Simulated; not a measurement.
# Calculated field gradients at the nuclei for SrLiSbS3 at a changed volume

The cell is a diffraction structure from the COD, relaxed with r2SCAN at fixed cell and then changed (volume scaled by 1.03).

Space group P2_1/c (No. 14); a = 5.9887, b = 12.4480, c = 8.0196 Å, β = 90.31°.

```csv
site,Wyckoff,site symmetry,x,y,z
Li,4e,1,0.2420,0.7307,0.3555
Sr,4e,1,0.7549,0.5757,0.1528
Sb,4e,1,0.7354,0.9076,0.1491
S13,4e,1,0.3301,0.8779,0.1352
S17,4e,1,0.8183,0.7707,0.3669
S21,4e,1,0.7416,0.0667,0.3446
```

One atom of each set is listed.

Computed with an electronic-structure code: DFT, r2SCAN, plane waves and PAW, scalar-relativistic, 500 eV cutoff, Γ-centred 5×3×4 k-points, Fermi–Dirac smearing 0.02 eV.

Conventions: |V_zz| ≥ |V_yy| ≥ |V_xx|, η = (V_xx − V_yy)/V_zz, C_Q = eQV_zz/h.

⁷Li: I = 3/2, Q = -40.10 mb; ⁸⁷Sr: I = 9/2, Q = 305.0 mb; ¹²³Sb: I = 7/2, Q = -692.0 mb; 33S: I = 3/2, Q = -69.40 mb. Nuclear quadrupole moments: year-2017 set (Pyykkö).

```
site  atoms                                                                               first shell  V_zz (10²¹ V/m²)     η  C_Q (MHz)
  Li      4                                                                        4 S at 2.59–2.67 Å            -0.079  0.78      0.077
  Sr      4                                                                        6 S at 2.98–3.04 Å             -3.18  0.47      -23.5
  Sb      4                                                    3 S at 2.46–2.53 Å; also 1 S at 3.21 Å             -22.8  0.35        382
 S13      4             1 Sb at 2.46 Å, 2 Li at 2.60–2.67 Å, 1 Sr at 3.04 Å; also 2 Sb at 3.53–3.58 Å             14.21  0.05      -23.8
 S17      4  1 Sb at 2.49 Å, 1 Li at 2.59 Å, 2 Sr at 3.00–3.01 Å; also 1 Sb at 3.21 Å, 1 Li at 3.49 Å             13.86  0.02      -23.3
 S21      4                  1 Sb at 2.53 Å, 1 Li at 2.60 Å, 3 Sr at 2.98–3.04 Å; also 1 Li at 3.49 Å             12.29  0.05      -20.6
```

At S13 and S17 V_zz points along its shortest bond, to Sb (within 2°) in each case. At S21 V_zz points along its one bond to Sb (within 1°).

Without spin–orbit coupling (the program notes it for Sb and Sr) the gradients can shift by some per cent, and by up to a factor of two, as the program warns. With these PAW files V_zz is typically within 2 to 3 % of all-electron values, but misses above 10 % occur on Li, Sb. The atoms aren't relaxed in the changed cell (largest force 0.3 eV/Å).

The run took 4.3 min of wall time (8.3 min of CPU time) and 3 GiB at its peak, on 2 threads of Intel Xeon Processor @ 2.50GHz (Skylake/Cascade Lake) (x86_64; 62 cores open to the job, memory cap 5.0 GiB, no GPU), a shared host with a load of 0.8 a core.
